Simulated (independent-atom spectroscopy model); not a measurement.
Calculated by the mixture rule from the Elam, Ravel and Sieber tables (narrow beam). Densities come from database cells, mostly DFT-relaxed, and some compounds are hypothetical. Photon energy 15 keV.

Q: Which material comes closest to a target of 0.015 for narrow-beam half-value layer (mm)?
A. HfGa₆Fe₆ (8.59 g/cm³)
B. NdNiSn (8.362 g/cm³)
C. PrAlPd₂ (8.07 g/cm³)
D. PrPd₅ (10.501 g/cm³)
E. Tb₃Ni₂ (8.813 g/cm³)
F. Dy₂ZnSi₂Cu (7.338 g/cm³)

A: D. The values are Tb₃Ni₂ 0.00849; HfGa₆Fe₆ 0.00966; Dy₂ZnSi₂Cu 0.0110; NdNiSn 0.0126; PrPd₅ 0.0146; PrAlPd₂ 0.0174.
